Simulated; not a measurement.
A starting guess for Hf:

```yaml
crystal:
  lattice:
    - [3.20000, 0.00000, 0.00000]
    - [-1.60000, 2.77128, 0.00000]
    - [0.00000, 0.00000, 5.06240]
  atoms:
    - { symbol: Hf, position: [0.33333, 0.66667, 0.75000] }
    - { symbol: Hf, position: [0.66667, 0.33333, 0.25000] }
```

What pressure does DFT-r²SCAN+D4 with PAW potentials find here?

-0.9 GPa.

Cell and atoms are relaxed under the start's symmetry. What changes?

The volume shrinks by 0.8 % and the energy changes by 0 meV/atom; space group P6_3/mmc. Structure at the end of this first relaxation, on a 12 × 12 × 7 k-mesh:
```yaml
crystal:
  lattice:
    - [3.19313, 0.00000, 0.00000]
    - [-1.59657, 2.76533, 0.00000]
    - [0.00000, 0.00000, 5.04543]
  atoms:
    - { symbol: Hf, position: [0.33333, 0.66667, 0.75000] }
    - { symbol: Hf, position: [0.66667, 0.33333, 0.25000] }
```

Symmetry was held in the r²SCAN+D4 relaxation. The run is not spin-polarised. The pairwise dispersion correction was not fitted to metals. Spin–orbit coupling is left out wherever it is not named.

Potentials: the earlier of the program's two PAW sets. The files were generated under PBE; for other functionals the program regenerates the frozen cores, and for LDA and PBEsol the local potential too.
